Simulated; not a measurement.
AlN (P6_3mc), relaxed and computed with several functionals (plane waves, PAW).

```json
[
 {"functional": "r²SCAN", "a (Å)": "3.097", "c (Å)": "10.034", "V (Å³/atom)": "10.42", "gap (eV)": "4.67", "B₀ by P(V) fit (GPa)": "210"},
 {"functional": "HSE06", "a (Å)": "3.095", "c (Å)": "10.020", "V (Å³/atom)": "10.39", "gap (eV)": "5.31", "B₀ by P(V) fit (GPa)": "212"},
 {"functional": "LDA", "a (Å)": "…", "c (Å)": "…", "V (Å³/atom)": "…", "gap (eV)": "…", "B₀ by P(V) fit (GPa)": "…"}
]
```

Question: What belongs in the gaps?

Answer: 
- LDA, a (Å): 3.078
- LDA, c (Å): 9.968
- LDA, V (Å³/atom): 10.23
- LDA, gap (eV): 3.97
- LDA, B₀ by P(V) fit (GPa): 210

Not the usual ambient phase: AlN, P6_3mc (Al on 2a, Al on 2b, N on 2a, N on 2b). All cells were relaxed under the symmetry of their starts (and spin orders); stability against distortions was not tested throughout.

Potentials: the later of the program's two PAW sets.

The program is a plane-wave DFT code.
